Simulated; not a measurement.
Ir3W:
```
Ir3W
1.0
    3.85588     0.00000     0.00000
    0.00000     3.85588     0.00000
    0.00000     0.00000     3.85588
Ir W
3 1
Direct
  0.00000   0.50000   0.50000
  0.50000   0.50000   0.00000
  0.50000   0.00000   0.50000
  0.00000   0.00000   0.00000
```

Relaxed with PBEsol. Special points in fractions of this cell's reciprocal vectors: Γ (0.000, 0.000, 0.000); X (0.000, 0.500, 0.000); M (0.500, 0.500, 0.000); R (0.500, 0.500, 0.500).

### Question
List the band energies nearest the Fermi level at these points for DFT-PBEsol with spin–orbit coupling with PAW potentials.

### Answer
In eV from the Fermi level; about four levels below and three above (degenerate sets whole), none deeper than 8.9 eV; points with the same levels are listed once.

| k | below | above |
|---|---|---|
| Γ | -0.87 -0.87 -0.87 -0.87 | 0.60 0.60 0.94 0.94 |
| X | -0.30 -0.30 -0.10 -0.10 | 1.31 1.31 1.31 1.31 |
| M | -1.44 -1.44 -0.32 -0.32 | 0.10 0.10 0.23 0.23 |
| R | -0.85 -0.85 -0.85 -0.85 -0.84 -0.84 | 0.43 0.43 0.85 0.85 0.85 0.85 |

Space group Pm-3m (Cu3Au type). The cell is a constructed one: a structure type filled with these elements; neither database checked (COD, Materials Project) lists it. COD files the formula under space group No. 194. Whether it is the stable phase at ambient conditions was not checked. Symmetry was held in the PBEsol relaxation; whether a distortion lowers the energy is not shown. No spin polarisation was allowed.

Potentials: the earlier of the program's two PAW sets. The files were generated under PBE; for other functionals the program regenerates the frozen cores, and for LDA and PBEsol the local potential too.
